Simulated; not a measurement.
ZnSnO$_{3}$:
Space group R3c, hexagonal axes (No. 161); a = b = 5.270 Å, c = 14.022 Å, α = β = 90.00°, γ = 120.00°

```
atom  site  symmetry       x       y       z
----  ----  --------  ------  ------  ------
Zn      6a        3.  0.0000  0.0000  0.2836
Sn      6a        3.  0.0000  0.0000  0.0014
O      18b         1  0.3691  0.0236  0.2379
```
(The calculation used a cell of 10 atoms; values per cell refer to that cell.)

Relaxed with r²SCAN.

**Question.** Give the optical modes at the zone centre with their infrared and Raman activity from DFPT, DFT-r²SCAN with PAW potentials.

**Answer.** Transverse frequencies, without the LO–TO term; a row sums one degenerate level.

| ω (cm⁻¹) | degeneracy | IR ((D/Å)²/amu) | Raman (Å⁴/amu) | activity | symmetry |
|---|---|---|---|---|---|
| 110 | 1 | 0.00 | 0 | silent | A2 |
| 131 | 1 | 7.85 | 0.19 | IR+Raman | A1 |
| 153 | 2 | 3.56 | 4.0 | IR+Raman | E |
| 195 | 2 | 0.26 | 0.20 | IR+Raman | E |
| 223 | 2 | 10.60 | 1.2 | IR+Raman | E |
| 238 | 1 | 24.40 | 19 | IR+Raman | A1 |
| 256 | 2 | 0.82 | 0 | IR | E |
| 271 | 1 | 0.00 | 0 | silent | A2 |
| 297 | 2 | 0.97 | 1.0 | IR+Raman | E |
| 400 | 1 | 0.00 | 0 | silent | A2 |
| 415 | 2 | 63.76 | 6.1 | IR+Raman | E |
| 470 | 1 | 1.61 | 110 | IR+Raman | A1 |
| 484 | 2 | 10.73 | 3.8 | IR+Raman | E |
| 526 | 2 | 6.18 | 0.78 | IR+Raman | E |
| 537 | 1 | 0.00 | 0 | silent | A2 |
| 591 | 1 | 19.52 | 18 | IR+Raman | A1 |
| 649 | 2 | 12.13 | 4.8 | IR+Raman | E |
| 700 | 1 | 0.00 | 0 | silent | A2 |

**Question.** How high does the top mode go among those that the LO–TO term moves?

**Answer.** 705 cm⁻¹ for q along x, 705 cm⁻¹ for q along y, 697 cm⁻¹ for q along z.

The r²SCAN relaxation kept the symmetry of its start. Spin–orbit coupling is left out wherever it is not named.

Potentials: the later of the program's two PAW sets.
